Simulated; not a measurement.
BP:
```yaml
crystal:
  lattice:
    - [5.53237, 0.00000, 0.00000]
    - [0.00000, 5.53237, 0.00000]
    - [0.00000, 0.00000, 3.18736]
  atoms:
    - { symbol: B, position: [0.17841, 0.17841, 0.00000] }
    - { symbol: B, position: [0.82159, 0.82159, 0.00000] }
    - { symbol: P, position: [0.81929, 0.18071, 0.00000] }
    - { symbol: P, position: [0.18071, 0.81929, 0.00000] }
    - { symbol: P, position: [0.68071, 0.68071, 0.50000] }
    - { symbol: P, position: [0.31929, 0.31929, 0.50000] }
    - { symbol: B, position: [0.32159, 0.67841, 0.50000] }
    - { symbol: B, position: [0.67841, 0.32159, 0.50000] }
```

Relaxed with PBEsol. Special points in fractions of this cell's reciprocal vectors: Γ (0.000, 0.000, 0.000); X (0.000, 0.500, 0.000); M (0.500, 0.500, 0.000); Z (0.000, 0.000, 0.500); R (0.000, 0.500, 0.500); A (0.500, 0.500, 0.500).

Task: List the band energies nearest the valence-band maximum at these points for the unnamed program at the PBEsol level (PAW).

Result: In eV from the valence-band maximum; about four levels below and three above (degenerate sets whole), none deeper than 8.9 eV; points with the same levels are listed once.

```csv
k,below,above
Γ,-0.76 -0.38 0.00 0.00,1.21 2.05 2.64 2.64
X,-1.80 -1.80 -1.43 -1.43,2.08 2.08 3.40 3.40
M,-2.70 -2.70 -2.36 -2.36,2.58 2.58 2.94 2.94
Z,-3.76 -3.76 -3.72 -3.72,1.40 1.40 4.94 4.94
R,-3.49 -3.49 -2.11 -2.11,1.45 1.45 4.06 4.06 4.06 4.06
A,-2.92 -2.92 -2.91 -2.91,1.46 1.46 2.30 2.30
```

Space group P4_2/mnm. The start of the workflow was typed in or built on a structure type; neither database checked (COD, Materials Project) lists it. It is not the phase usual at ambient conditions (space group No. 216). The cell was relaxed with PBEsol under the symmetry of its start; phonons on a q-mesh show no instability.

Potentials: the earlier of the program's two PAW sets. The files were generated under PBE; for other functionals the program regenerates the frozen cores, and for LDA and PBEsol the local potential too.
